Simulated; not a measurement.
A distorted cell of Ni$_{2}$Si (Co2Si type, space group Pnma):

```
Ni2Si
1.0
    4.98055     0.00000     0.00000
    0.00000     3.70083     0.00000
    0.00000     0.00000     7.01918
Ni Si
8 4
Cartesian
  2.69673   0.92521   5.57737
  0.20645   0.92521   4.95139
  2.28382   2.77562   1.44181
  4.77410   2.77562   2.06778
  0.84547   0.92521   0.42543
  3.33574   0.92521   3.08416
  4.13508   2.77562   6.59375
  1.64481   2.77562   3.93502
  3.54219   0.92521   0.79984
  1.05192   0.92521   2.70974
  1.43836   2.77562   6.21933
  3.92863   2.77562   4.30943
```

The numbers are results of PBE (plane waves to 420 eV, PAW, scalar-relativistic), not measurements. k mesh 8×10×6 (Γ-centred), Fermi-Dirac smearing 0.05 eV. The energy includes the smearing's −TS. Compression counts positive. Ni2Si is run without spin polarisation. Ni2Si was relaxed with its symmetry unable to fall. Relaxed Ni2Si has the space group of a phase filed in the COD or a table of measured cells, and wasn't matched to it further. The PAW data are the program's earlier set.

Problem. Give the stress tensor in GPa and the pressure.

Solution. 
```
    4.4      0.0      0.0
    0.0      5.5      0.0
    0.0      0.0      5.4
```
The pressure, a third of the trace, is 5.1 GPa.

Problem. It is the relaxed cell scaled evenly to V/V₀ = 0.976, atoms relaxed where free. What is its energy relative to the relaxed cell?

Solution. 4 meV/atom.

(Under strain, the slope of the energy per volume gives the stress and its curvature an elastic modulus.)
